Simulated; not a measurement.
Candidates compared on computed values. When a metal or semiconductor film converts to its oxide, the product takes more or less room than the layer it consumed. Under 1 the scale is porous; far over 2 it tends to buckle or spall.

The yardstick is α-quartz SiO2. A film 5 nm thick converts fully, free to grow only along its normal.

Where the numbers come from: volume per atom: PBEsol, relaxed cell; the element's atomic volume: PBEsol, the element in its room-temperature structure; ΔH_f: PBEsol, 0 K, against the elements in the same set-up, no fitted corrections.

Runs started from generated or typed cells of the structure named: sapphire. Not checked to be the ambient phase: Cs2O (R-3m, hR3); BaO2 (I4/mmm, tI6). No claim is made that these are known or stable phases: WO3 (P2₁/c, mP16). Over 15 meV/atom above the lowest phase of their formula at hand: ZrO2 (17 meV/atom, r²SCAN). Spin–orbit coupling is left out unless named. No other phase of the formula is at hand at the same level beside BaO2 (I4/mmm, tI6), Cs2O (R-3m, hR3). ΔH_f counts from the lowest computed solid of each element, oxygen or nitrogen as a molecular crystal: Al (Fm-3m), Ba (Im-3m), Cs (P6_3/mmc), Hf (P6_3/mmc), O (C2/m, antiferromagnetic), Si (Fd-3m), W (Im-3m), Zr (P6/mmm).

| crystal | V (Å³/atom) | atoms per host atom | V of the element (Å³/atom) | ΔH_f (eV/atom) |
|---|---|---|---|---|
| monoclinic HfO2 | 11.42 | 3.000 | 21.61 | −3.522 |
| sapphire (α-Al2O3) | 8.56 | 2.500 | 16.17 | −3.055 |
| α-quartz SiO2, reference | 12.82 | 3.000 | 20.05 | −2.808 |
| Cs2O (R-3m, hR3) | 33.78 | 1.500 | 108.61 | −1.045 |
| ZrO2 (Pca2₁) | 11.22 | 3.000 | 22.46 | −3.459 |
| BaO2 (I4/mmm, tI6) | 16.03 | 3.000 | 57.99 | −1.943 |
| WO3 (P2₁/c, mP16) | 13.84 | 4.000 | 15.69 | −2.155 |

The figures follow from the printed values by these rules: volume per host atom = V × atoms per host atom; ratio = product volume per host atom/element's volume; thickness = start × ratio.

Problem. Compute product volume per host atom, Pilling–Bedworth ratio and final thickness for BaO2 (I4/mmm, tI6), showing the steps.

Solution. 
product volume per host atom: 16.03 × 3.000 = 48.090 Å³; Pilling–Bedworth ratio: 48.090/57.99 = 0.829; final thickness: 5 × 0.829 = 4.1 nm.

Problem. Put the candidates in order of Pilling–Bedworth ratio, lowest first.

Solution. The same steps for every row:

| crystal | product volume per host atom (Å³) | Pilling–Bedworth ratio | final thickness (nm) |
|---|---|---|---|
| monoclinic HfO2 | 34.260 | 1.585 | 7.9 |
| sapphire (α-Al2O3) | 21.400 | 1.323 | 6.6 |
| α-quartz SiO2, reference | 38.460 | 1.918 | 9.6 |
| Cs2O (R-3m, hR3) | 50.670 | 0.467 | 2.3 |
| ZrO2 (Pca2₁) | 33.660 | 1.499 | 7.5 |
| BaO2 (I4/mmm, tI6) | 48.090 | 0.829 | 4.1 |
| WO3 (P2₁/c, mP16) | 55.360 | 3.528 | 17.6 |

Ranking by Pilling–Bedworth ratio, lowest first: Cs2O (R-3m, hR3) (0.467 ± 0.015), BaO2 (I4/mmm, tI6) (0.829 ± 0.027), sapphire (1.323 ± 0.044), ZrO2 (1.499 ± 0.050), monoclinic HfO2 (1.585 ± 0.053), α-quartz SiO2 (1.918 ± 0.064), WO3 (P2₁/c, mP16) (3.528 ± 0.12). The ± follows from allowances picked for this note (volume per atom 1 %, element's atomic volume 1 %, 3 % for the model), carried to first order and added in quadrature; ≈ joins neighbours closer than their two ± added in quadrature.

Problem. How does Pilling–Bedworth ratio vary with the element's atomic volume across these crystals?

Solution. Pilling–Bedworth ratio falls with the element's atomic volume in these rows (rank correlation −0.79 over 7 rows). The usual reason: large electropositive atoms shrink sharply as ions, which leaves room for the anions.

Under 1: Cs2O (R-3m, hR3), BaO2 (I4/mmm, tI6). From 1 to 2: monoclinic HfO2, sapphire, α-quartz SiO2, ZrO2. Over 2: WO3 (P2₁/c, mP16).

Grown layers are often amorphous and less dense than these crystals (thermal SiO2 exceeds the quartz figure). Phases over 50 meV/atom above the lowest one at hand were not drawn (by r²SCAN where it compared them, else by the largest value; a layered or molecular lowest phase counts only with a dispersion term); other phases could lie lower still. The rows are a sample and no shortlist: familiar crystals first, some related and some not, whatever their agreement with measurement; tables with many equal figures were not kept. Limits of the draw: ΔH_f under −0.1 eV/atom, no layered crystals except Cs2O (R-3m, hR3), whose Cs–O–Cs slabs are weakly bound and were relaxed without a dispersion term; for ΔH_f, runs without a dispersion term and no Mn. For Cs and Zr the lowest computed cell, from which ΔH_f counts, is not the room-temperature structure (bcc Cs, hcp Zr). As a rule kept out of such tables: 4f compounds, open-shell compounds run without a Hubbard term, cells found unstable in the tests at hand, cells close to a higher symmetry, and runs set to a pressure or over 12 % in volume from the crystal's fullest run.
